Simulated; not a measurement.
Input:

CaTiN2:
```cif
data_Ca4N8Ti4
_chemical_formula_sum 'Ca4 Ti4 N8'
_space_group_name_H-M_alt 'Pna21'
_space_group_IT_number 33
_space_group_name_Hall 'P 2c -2n'
_cell_length_a 6.02533
_cell_length_b 7.36381
_cell_length_c 5.28994
_cell_angle_alpha 90.000
_cell_angle_beta 90.000
_cell_angle_gamma 90.000
loop_
_space_group_symop_operation_xyz
  'x, y, z'
  '-x, -y, z+1/2'
  '-x+1/2, y+1/2, z+1/2'
  'x+1/2, -y+1/2, z'
loop_
_atom_site_label
_atom_site_type_symbol
_atom_site_symmetry_multiplicity
_atom_site_Wyckoff_symbol
_atom_site_fract_x
_atom_site_fract_y
_atom_site_fract_z
_atom_site_occupancy
Ca1 Ca 4 a 0.41284 0.12059 0.47337 1
Ti1 Ti 4 a 0.06632 0.12641 0.99832 1
N1 N 4 a 0.04482 0.09292 0.35298 1
N2 N 4 a 0.11712 0.66042 0.43533 1
```

This is the r²SCAN-relaxed structure.

Question: All from plane-wave PAW r²SCAN, unless another level is named. Give the Bader charges.

Answer: Ca +1.48, Ti +1.99, N -1.77 to -1.70 e.

Space group Pna2_1. The start of the workflow was typed in or built on a structure type; neither database checked (COD, Materials Project) lists it. COD files the formula under space group No. 31, 59, so this cell is another polymorph or a model. Whether it is the stable phase at ambient conditions was not checked. The r²SCAN relaxation kept the symmetry of its start; whether a distortion lowers the energy is not shown. The workflow began spin-polarised and lost its moments.

Potentials: the earlier of the program's two PAW sets. The files were generated under PBE; for other functionals the program regenerates the frozen cores, and for LDA and PBEsol the local potential too.
